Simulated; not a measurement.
Relaxed-ion elastic tensor of GaIr3C (anti-perovskite, Pm-3m) in GPa (Voigt order), plane-wave PAW r²SCAN; density 16.31 g/cm³, 13.40 Å³ per atom.

```
 378   225   225   0.0   0.0   0.0
 225   378   225   0.0   0.0   0.0
 225   225   378   0.0   0.0   0.0
 0.0   0.0   0.0  26.7   0.0   0.0
 0.0   0.0   0.0   0.0  26.7   0.0
 0.0   0.0   0.0   0.0   0.0  26.7
```

**Question.** Is the crystal mechanically stable?

**Answer.** Yes: the smallest eigenvalue of C is 26.7 GPa.

**Question.** Work out the Voigt, Reuss and Hill averages.

**Answer.** K_V = 276, K_R = 276, K_H = 276; G_V = 46.6, G_R = 36.1, G_H = 41.3 GPa.

**Question.** Give Young's modulus, Poisson's ratio, Pugh's ratio and the universal anisotropy index.

**Answer.** E = 9KG/(3K + G) = 118 GPa; ν = 0.43; K/G = 6.67 (ductile by the Pugh limit of 1.75); A_U = 5G_V/G_R + K_V/K_R − 6 = 1.45.

**Question.** Estimate the sound speeds and the Debye temperature.

**Answer.** v_l = √((K + 4G/3)/ρ) = 4500 m/s, v_t = √(G/ρ) = 1590 m/s, mean 1810 m/s; Θ = (h/k)(3n/4πV)^(1/3) v_m = 227 K.

**Question.** Give the Zener ratio and Young's modulus along [100], [110] and [111].

**Answer.** A = 2C44/(C11 − C12) = 0.35; 1/E = S11 − 2(S11 − S12 − S44/2)Γ with Γ = 0, 1/4, 1/3 gives 210, 92.2, 77.7 GPa.

The start of the workflow was typed in or built on a structure type; neither database checked (COD, Materials Project) lists it. Whether it is the stable phase at ambient conditions was not checked. Symmetry was held in the r²SCAN relaxation; its stability against distortions is not shown here. No spin polarisation was allowed. Its formation energy is positive at this level, so the cell may be metastable or incomplete. As this level gives no gap, shear constants depend on the k-mesh and smearing (Fermi–Dirac, 0.1 eV here). Spin–orbit coupling is left out wherever it is not named.

Potentials: the earlier of the program's two PAW sets. The files were generated under PBE; for other functionals the program regenerates the frozen cores, and for LDA and PBEsol the local potential too.
